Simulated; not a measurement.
## Structure relaxation, AlFe

The start is a generated cell, AlFe placed in the AFLOW prototype AB_oC8_63_c_c (B33, as in CrB). The cell and all atomic positions are relaxed at zero pressure with PBEsol (plane waves to 420 eV, PAW, scalar-relativistic). The first steps use a coarse 11×11×10 k-mesh.

Input geometry:
```
CELL_PARAMETERS angstrom
      1.64164    -4.33809     0.00000
      1.64164     4.33809     0.00000
      0.00000     0.00000     3.23522
ATOMIC_POSITIONS crystal
  Fe 0.56400 0.43600 0.25000
  Fe 0.43600 0.56400 0.75000
  Al 0.85475 0.14525 0.25000
  Al 0.14525 0.85475 0.75000
```
Spin-polarised start, with parallel moments on Fe.

* **Outcome**: The space group stays Cmcm (No. 63) (the run could not lower it), with 4 atoms in the primitive magnetic cell
* **Energy released**: 0.52 eV/atom
* **Shortest distances (start → end)**: The closest pairs of elements (up to four, under 3.6 Å), start → end: Fe–Fe 1.96 → 2.31 Å; Al–Fe 2.41 → 2.56 Å; Al–Al 2.94 → 2.65 Å
* **Band gap at the end**: no gap (metallic)
* **Moments at the end**: net 0.74 μB/atom, ferromagnetic
* **Optimiser moves**: 24

Final values are on a 17×17×11 k-mesh of the relaxed cell. The start holds a very short contact (Fe–Fe 1.96 Å). Spin state reached: ferromagnetic (net 0.74 μB/atom), from parallel starting moments; other spin orders were not run from this start.

The run could not lose the symmetry of its start: the end is stationary, and may be a saddle point rather than a minimum.

The relaxed structure here is a generated cell of AlFe: the first start was made by placing the elements on the sites of a structure type, and the end was not matched to a known phase here, so it may be hypothetical. Known forms of AlFe include space group No. 221.
